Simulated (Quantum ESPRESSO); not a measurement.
RbCaBr3, space group Pm-3m (No. 221):

```xyz
5
Lattice="5.7367 0.0000 0.0000 0.0000 5.7367 0.0000 0.0000 0.0000 5.7367" Properties=species:S:1:pos:R:3 pbc="T T T"
Rb     2.8683     2.8683     2.8683
Ca     0.0000     0.0000     0.0000
Br     2.8683     0.0000     0.0000
Br     0.0000     2.8683     0.0000
Br     0.0000     0.0000     2.8683
```
The cell comes from the Materials Project (a computed structure). It is RbCaBr3 in Pm-3m; whether this form has been observed was not checked. Stability against distortions was not tested.

| site | Wyckoff letter | site symmetry |
|---|---|---|
| Rb | b | m-3m |
| Ca | a | m-3m |
| Br | d | 4/mmm |

Cores are frozen. Against all-electron runs on small test molecules, this scheme's |Vzz| missed by −5 % on Br.

Question: Where does symmetry force the field gradient to vanish or to be axial, and what does PBE PAW (JTH datasets; density from pw.x of a modified build of Quantum ESPRESSO, gradients reconstructed from it by a script) give?

Answer: 
```csv
site,by symmetry,Vzz (a.u.),η_Q
Rb,vanishes (cubic site),0,–
Ca,vanishes (cubic site),0,–
Br,"axial, η = 0 (an axis of order 3 or more)",0.938,0.00
```
